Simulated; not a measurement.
Polymorphs of InSb, each relaxed with DFT-PBEsol with PAW potentials:

A: P3_121
a = b = 4.5875 Å, c = 10.0327 Å, α = β = 90.00°, γ = 120.00°

| atom | site | symmetry | x | y | z |
|---|---|---|---|---|---|
| In | 3a | .2. | 0.5547 | 0.5547 | 0.0000 |
| Sb | 3b | .2. | 0.5358 | 0.5358 | 0.5000 |

B: wurtzite (P6_3mc)
a = 4.597 Å, b = 4.597 Å, c = 7.566 Å, α = 90.00°, β = 90.00°, γ = 120.00°

```json
[
 {"atom": "In", "site": "2b", "symmetry": "3m.", "x": "0.3333", "y": "0.6667", "z": "0.0004"},
 {"atom": "Sb", "site": "2b", "symmetry": "3m.", "x": "0.3333", "y": "0.6667", "z": "0.3746"}
]
```

C: P6_3mc
a = b = 4.6028 Å, c = 15.0936 Å, α = β = 90.00°, γ = 120.00°

```json
[
 {"atom": "In", "site": "2b", "symmetry": "3m.", "x": "0.3333", "y": "0.6667", "z": "0.4999"},
 {"atom": "Sb", "site": "2b", "symmetry": "3m.", "x": "0.6667", "y": "0.3333", "z": "0.1877"},
 {"atom": "In", "site": "2a", "symmetry": "3m.", "x": "0.0000", "y": "0.0000", "z": "0.2503"},
 {"atom": "Sb", "site": "2a", "symmetry": "3m.", "x": "0.0000", "y": "0.0000", "z": "0.4371"}
]
```

### Question
Order them by energy per atom at 0 K (lowest first) at the level PBEsol.

### Answer
C (+0 meV/atom), B (+5 meV/atom), A (+83 meV/atom)

Typed or built starts, not in the databases checked: A; B; C. Not the usual ambient phase: A; B; C. All cells were relaxed under the symmetry of their starts (and spin orders); stability against distortions was not tested throughout. Scalar-relativistic: spin–orbit coupling is off unless named, which matters more the heavier the elements.

Energies hold the estimated change up to a 700 eV cutoff; steps of a few meV lie near the error of the meshes.

Potentials: the earlier of the program's two PAW sets. The files were generated under PBE; for other functionals the program regenerates the frozen cores, and for LDA and PBEsol the local potential too.
